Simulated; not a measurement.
**Energy ranking of MgCl3 structures**

All numbers below come from DFT PBE, scalar-relativistic, plane waves, PAW. Settings: cutoff 420 eV, Γ-centred meshes spaced at most about 0.3 Å⁻¹, and about 0.25 Å⁻¹ or finer for metals (2π included), Gaussian smearing. No spin polarisation.

Formation energies are uncorrected and refer to the elements' standard structures at the same level (Cl₂ as a molecule).

These are static total energies at zero pressure. The comparison covers the computed candidates alone. No dispersion correction is applied, so the spacing and binding between layers, chains or molecules are poorly described (P6_3/mmc), and this can change margins and order among such cells. In Pm-3m an odd number of electrons in the primitive cell allows no gap without spin; a larger cell or a magnetic state could open one. A magnetic state wasn't ruled out in cells without spin, among them Pm-3m, I4_1/amd, P6_3/mmc.

Invented guesses were relaxed alike, and ends that match in structure were merged. ΔE counts from the first row. Coordination counts Cl atoms around Mg (those within 1.25 times the shortest such distance or 1.15 times the sum of covalent radii; a plus sign parts nearer from farther groups). The ends were matched against large subsets of the Crystallography Open Database and the Materials Project, so a missing match doesn't prove that a structure is unreported.

| # | reached from | type and space group | atoms | Å³/atom | coordination | ΔE (meV/atom) | gap on mesh (eV) | in databases |
| --- | --- | --- | --- | --- | --- | --- | --- | --- |
| 1 | AlF3 type (R-3c), changed on relaxing | ReO3, Pm-3m (No. 221) | 4 | 30.4 | Mg 6 | 0 | 0.00 | no match |
| 2 | 6-connected net, bridging atoms on its edges, bridges bent, changed on relaxing | I4_1/amd (No. 141) | 8 | 29.7 | Mg 6 | 44 | 0.00 | no match |
| 3 | anti-Na3As type (P6_3/mmc) | P6_3/mmc (No. 194) | 8 | 28.9 | Mg 2+3 | 109 | 0.00 | no match |

The lowest: Space group Pm-3m (No. 221), cubic, a = 4.953 Å. Around Mg lie 6 Cl at 2.48 Å; Cl has 2 Mg at 2.48 Å. Its energy over the elements is −1.13 eV/atom. Whether it is stable depends on the other phases of the system, which aren't compared here. An observed structure of this formula, if there is one, may be missing.

```
CELL_PARAMETERS angstrom
4.95273 0.00000 0.00000
0.00000 4.95273 0.00000
0.00000 0.00000 4.95273
ATOMIC_POSITIONS crystal
Mg 0.00000 0.00000 0.00000
Cl 0.00000 0.50000 0.00000
Cl 0.00000 0.00000 0.50000
Cl 0.50000 0.00000 0.00000
```

The second: Space group I4_1/amd (No. 141), tetragonal, a = 9.704 Å, c = 5.050 Å. Around Mg lie 6 Cl at 2.51–2.52 Å; around Cl on a site of symmetry -4m2 lie 2 Mg at 2.52 Å and 4 Cl at 3.08 Å; Cl on a site of symmetry 2/m is surrounded by 2 Mg at 2.51 Å and 2 Cl at 3.08 Å. Counting Cl atoms around Mg, the first and the second both have Mg 6. Cells relaxed within their symmetry can be saddle points.

```
Mg Cl
1.0
    -4.85219    4.85219    2.52484
     4.85219   -4.85219    2.52484
     4.85219    4.85219   -2.52484
Mg Cl
2 6
Direct
  0.75000 0.25000 0.50000
  0.00000 0.00000 0.00000
  0.25000 0.75000 0.50000
  0.37500 0.12500 0.25000
  0.87500 0.12500 0.75000
  0.87500 0.62500 0.75000
  0.87500 0.12500 0.25000
  0.50000 0.50000 0.00000
```

Some structure types and database cells were kept out of the candidates from the start, so a known form may be missing.
